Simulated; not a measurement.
BaTe:
```xyz
4
Lattice="5.8453 0.0000 0.0000 -2.9227 5.0622 0.0000 0.0000 0.0000 33.0000" Properties=species:S:1:pos:R:3 pbc="T T F"
Ba     0.0000     3.3748    14.8484
Te     2.9227     1.6874    14.7279
Te     0.0000     3.3748    18.2721
Ba     2.9227     1.6874    18.1516
```
Free-standing layer in the xy plane with vacuum along z and no interaction between images.

Relaxed with r²SCAN+D4.

Task: Tabulate the total density of states from plane-wave PAW r²SCAN+D4.

Result: States/eV per cell of 4 atoms, means over 0.25 eV bins, energy of the bin centre from the valence-band maximum.

```
E (eV)  total
------  -----
-7.85    0.00
-7.60    0.00
-7.35    0.00
-7.10    0.00
-6.85    0.00
-6.60    0.00
-6.35    0.00
-6.10    0.00
-5.85    0.00
-5.60    0.00
-5.35    0.00
-5.10    0.00
-4.85    0.00
-4.60    0.00
-4.35    0.00
-4.10    0.00
-3.85    0.00
-3.60    0.00
-3.35    0.00
-3.10    0.00
-2.85    0.00
-2.60    0.00
-2.35    0.00
-2.10    0.00
-1.85    0.00
-1.60    0.00
-1.35    0.00
-1.10    0.00
-0.85   12.65
-0.60    4.47
-0.35   14.60
-0.10   16.28
0.15     0.00
0.40     0.00
0.65     0.00
0.90     0.00
1.15     0.00
1.40     0.00
1.65     0.00
1.90     0.00
2.15     0.00
2.40     0.00
2.65     0.00
2.90     0.00
3.15     0.99
3.40     3.33
3.65     5.80
3.90     5.43
4.15     8.79
4.40     7.60
4.65     8.06
```

Space group P-3m1. The layer was typed in or built on a layer type; whether it exists free-standing was not checked. The r²SCAN+D4 relaxation kept the symmetry of its start; whether a distortion lowers the energy is not shown. Spin–orbit coupling is left out wherever it is not named.

Potentials: the later of the program's two PAW sets.
